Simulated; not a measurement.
# Calculated with an electronic-structure code: ThGe$_{2}$Pd$_{2}$, relaxation

Input:

```yaml
crystal:
  lattice:
    - [0.0, 4.265594, 0.0]
    - [4.265594, 0.0, 0.0]
    - [2.132797, 2.132797, -5.017411]
  atoms:
    - { symbol: Th, position: [0.0, 0.0, 0.0] }
    - { symbol: Pd, position: [0.75, 0.25, 0.5] }
    - { symbol: Pd, position: [0.25, 0.75, 0.5] }
    - { symbol: Ge, position: [0.375, 0.375, 0.25] }
    - { symbol: Ge, position: [0.625, 0.625, 0.75] }
  symmetry: { tolerance: 0.0003 }
kpoints:
  mp_grid: { grid: [7, 7, 7], shift: [0, 0, 0] }
magnetization:
  spin_polarized: false
scf:
  occupations: { method: fermi_dirac }
  lower_state_search: "off"
hamiltonian:
  pseudopotentials: { kind: paw }
  xc: r2scan
basis:
  ecutwfc: 500
  fft_grid_basis: typed
relax:
  max_steps: 40
  cell: { p_target: 0.0 }
  f_tol: 0.03
output:
  forces: true
  stress: true
  eigenvalues: true
  bader: true
  populations: true
  elf: true
  write_potential: true
  volumetric_format: npy
  dos:
    e_range: [-12, 8]
    de: 0.05
    projected: { site_lists: { Ge: [Ge], Pd: [Pd], Th: [Th] } }
  write_density: true
checkpoint:
  read: saved_state
```

Run with:

```bash
dft run input.yaml --threads 2 --pin off --max-ram 2560MiB --backend cpu --events-out ev --progress --plain --runs-dir out
```

Origin of the cell: a database entry, scaled a little.

The smearing width isn't typed, so it takes its default of 0.1 eV.

The saved state is a converged single point of the same cell.

Steps («new basis» is an SCF on plane waves selected anew at the same cell):

```json
{"step": "1", "ΔF (meV/atom)": "0.0", "max force component (eV/Å)": "0.812", "P (GPa)": "6.29", "volume (Å³)": "91.29", "SCF iterations": "5", "step was": "accepted"}
{"step": "2", "ΔF (meV/atom)": "-13.6", "max force component (eV/Å)": "0.162", "P (GPa)": "-2.74", "volume (Å³)": "96.78", "SCF iterations": "8", "step was": "accepted"}
{"step": "3", "ΔF (meV/atom)": "-18.1", "max force component (eV/Å)": "0.049", "P (GPa)": "-0.26", "volume (Å³)": "94.89", "SCF iterations": "8", "step was": "accepted"}
{"step": "4", "ΔF (meV/atom)": "-18.3", "max force component (eV/Å)": "0.007", "P (GPa)": "0.05", "volume (Å³)": "94.65", "SCF iterations": "6", "step was": "accepted"}
{"step": "5", "ΔF (meV/atom)": "-18.3", "max force component (eV/Å)": "0.000", "P (GPa)": "0.02", "volume (Å³)": "94.66", "SCF iterations": "6", "step was": "accepted"}
{"step": "6", "ΔF (meV/atom)": "-18.9", "max force component (eV/Å)": "0.000", "P (GPa)": "0.03", "volume (Å³)": "94.66", "SCF iterations": "7", "step was": "new basis"}
```

Step 1, with forces in eV/Å:

```xyz
5
Lattice="0.000 4.266 0.000 4.266 0.000 0.000 2.133 2.133 -5.017" Properties=species:S:1:pos:R:3:forces:R:3 pbc="T T T" step=1
Th    0.000    0.000    0.000    0.000    0.000    0.000
Pd    2.133    4.266   -2.509    0.000    0.000    0.000
Pd    4.266    2.133   -2.509    0.000    0.000    0.000
Ge    2.133    2.133   -1.254    0.000    0.000    0.812
Ge    4.266    4.266   -3.763    0.000    0.000   -0.812
```

Step 2, with forces in eV/Å:

```xyz
5
Lattice="0.000 4.363 0.000 4.363 0.000 0.000 2.182 2.182 -5.083" Properties=species:S:1:pos:R:3:forces:R:3 pbc="T T T" step=2
Th    0.000    0.000    0.000    0.000    0.000    0.000
Pd    2.182    4.363   -2.542    0.000    0.000    0.000
Pd    4.363    2.182   -2.542    0.000    0.000    0.000
Ge    2.182    2.182   -1.252    0.000    0.000    0.162
Ge    4.363    4.363   -3.831    0.000    0.000   -0.162
```

Step 3, with forces in eV/Å:

```xyz
5
Lattice="0.000 4.329 0.000 4.329 0.000 0.000 2.165 2.165 -5.062" Properties=species:S:1:pos:R:3:forces:R:3 pbc="T T T" step=3
Th    0.000    0.000    0.000    0.000    0.000    0.000
Pd    2.165    4.329   -2.531    0.000    0.000    0.000
Pd    4.329    2.165   -2.531    0.000    0.000    0.000
Ge    2.165    2.165   -1.233    0.000    0.000    0.049
Ge    4.329    4.329   -3.829    0.000    0.000   -0.049
```

Step 6, with forces in eV/Å:

```xyz
5
Lattice="0.000 4.319 0.000 4.319 0.000 0.000 2.160 2.160 -5.074" Properties=species:S:1:pos:R:3:forces:R:3 pbc="T T T" step=6
Th    0.000    0.000    0.000    0.000    0.000    0.000
Pd    2.160    4.319   -2.537    0.000    0.000    0.000
Pd    4.319    2.160   -2.537    0.000    0.000    0.000
Ge    2.160    2.160   -1.230    0.000    0.000    0.000
Ge    4.319    4.319   -3.843    0.000    0.000    0.000
```

```
Free energy lowered by                                                                 : 18.9 meV/atom
Volume change                                                                          : 3.69 %
Final pressure                                                                         : 0.03 GPa
Relaxation steps listed                                                                : 6
Formation energy (elements under the same functional, gases as molecules, uncorrected) : -0.841 eV/atom
```

Caveats: no spin-orbit coupling, though heavy elements are present; the relaxation held the start's symmetry, so the end may be a saddle point.

The run took 110 s on 2 threads of Arm Neoverse V1, on a shared host, peak memory 0.71 GiB, from a saved density.
